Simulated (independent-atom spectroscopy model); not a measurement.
**X-ray reflectivity of GaP / WS₂ / PbS / SiC**

Calculated: specular X-ray reflectivity by Parratt recursion with Névot-Croce roughness and Henke factors; no beam divergence or background; θ is the grazing angle of incidence, not 2θ. Photon energy 6930.3 eV; layers from the top.

```
layer  density (g/cm³)  thickness (nm)  roughness of its top (nm)
  GaP             3.77            9.35                       0.71
  WS₂             7.46            47.5                       0.22
  PbS             6.65            3.34                       0.75
  SiC             3.21       substrate                       0.58
```

```tsv
θ (°)	log₁₀ R
0.07	-0.01
0.09	-0.01
0.11	-0.01
0.13	-0.01
0.15	-0.02
0.17	-0.02
0.19	-0.02
0.21	-0.03
0.23	-0.03
0.25	-0.04
0.27	-0.05
0.29	-0.06
0.31	-0.07
0.33	-0.09
0.35	-0.13
0.37	-0.19
0.39	-0.31
0.41	-0.60
0.43	-1.15
0.45	-1.48
0.47	-1.79
0.49	-1.48
0.51	-1.54
0.53	-1.70
0.55	-1.46
0.57	-1.55
0.59	-1.78
0.61	-1.64
0.63	-1.64
0.65	-1.90
0.67	-2.00
0.69	-1.91
0.71	-2.05
0.73	-2.39
0.75	-2.44
0.77	-2.41
0.79	-2.68
0.81	-3.23
0.83	-3.31
0.85	-3.33
0.87	-3.78
0.89	-4.22
0.91	-4.36
0.93	-4.22
0.95	-3.45
0.97	-3.19
0.99	-3.26
1.01	-3.34
1.03	-3.09
1.05	-2.95
```

The reflectivity stays below one half from 0.39° on. Away from its ends the grid shows 7 minima deeper than 0.02 in log₁₀ R, and log₁₀ R is -2.9 at 1.05°.
